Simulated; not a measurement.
Formation energy of AcC in the PtS-type structure

Level of theory: DFT, PBEsol, scalar-relativistic, no spin polarisation; plane waves to 600 eV with PAW datasets, Γ-centred 8×8×6 mesh, 0.05 eV Gaussian smearing. The datasets are the program's generated set soft_2.

This is a trial structure made by placing the elements on a prototype's sites, so it needn't be the stable form.

The structure is tetragonal, space group P4_2/mmc (No. 131). The conventional cell has a = 3.960 Å, b = 3.960 Å, c = 6.756 Å, α = 90.00°, β = 90.00°, γ = 90.00°. Around Ac (site symmetry mmm) lie 4 C at 2.60 Å. C (site symmetry -4m2) is surrounded by 4 Ac at 2.60 Å. (Shells end 15 % past the nearest neighbour.)

The elements were computed in their standard states with the same datasets, cutoff and functional (metals past bismuth relaxed, though not below 94.5 % of their measured volumes, the rest of the way estimated from pressure and bulk modulus). Total energies depend on the potentials used, so only differences within one code and one set of settings carry meaning.

Energy of the relaxed cell (4 atoms, smearing extrapolated to zero): -32205.961 eV. Elements, in eV/atom: Ac -15858.377, C -246.695.

Q: What is the formation energy?

A: [-32205.961 − (2 × -15858.377 + 2 × -246.695)] / 4 = 1.05 eV/atom, or 101 kJ per mole of atoms.

The value is for 0 K, without zero-point energy. A positive value means that this structure is unstable even against the elements at this level.

No spin–orbit coupling, a notable omission for heavy elements.

Timing: one of the runs behind this, the PBEsol single point (4 atoms in its input), needed 30 s on 4 threads (processor not recorded). Launch command: `dft run input.yaml --threads 4 --pin off --max-ram 4096MiB --backend cpu --events-out ev --progress --plain --runs-dir out`. The program was a development build.
